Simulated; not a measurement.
# SiGe: one atom moved along a line

Method: DFT PBEsol, scalar-relativistic, plane waves, PAW. Settings: plane waves to 420 eV, k-mesh 12×12×6 (Γ-centred), Gaussian smearing 0.03 eV. No spin polarisation. Energies are free energies at this smearing, counted from the undisturbed cell; pressure is positive in compression.

Zero of the scan (relaxed at this level; it needn't be the usual structure):

```
Si Ge
1.0
     3.90060    0.00000    0.00000
    -1.95030    3.37802    0.00000
     0.00000    0.00000    6.44339
Si Ge
2 2
Direct
  0.66667 0.33333 0.87455
  0.33333 0.66667 0.37455
  0.66667 0.33333 0.50045
  0.33333 0.66667 0.00045
```

Atom 3 (Ge) is moved by x along the Cartesian unit vector (0.000, 1.000, 0.000); the cell and all other atoms stay fixed.

| x (Å) | ΔE (meV/cell) | force along x on the moved atoms (eV/Å) | gap on the mesh (eV) |
| --- | --- | --- | --- |
| -0.6000 | 3212.9 | 13.29 | 0.00 |
| -0.4000 | 1232.5 | 6.98 | 0.00 |
| -0.2000 | 271.2 | 2.88 | 0.00 |
| 0.0000 | 0.0 | 0.00 | 0.35 |
| 0.4000 | 672.1 | -2.68 | 0.00 |
| 0.6000 | 1227.7 | -2.76 | 0.00 |

Where the gap reads zero the k-mesh, chosen for the insulator, is on the coarse side.

Timing: 6 of the runs behind this (PBEsol single point; inputs of 4 atoms) needed 11 to 35 s of wall time each (median 35 s), on 1 to 2 threads of Intel Xeon Platinum 8259CL (Skylake/Cascade Lake) or Intel Xeon at 2.7 GHz. The hosts were shared, and the program was a development build.
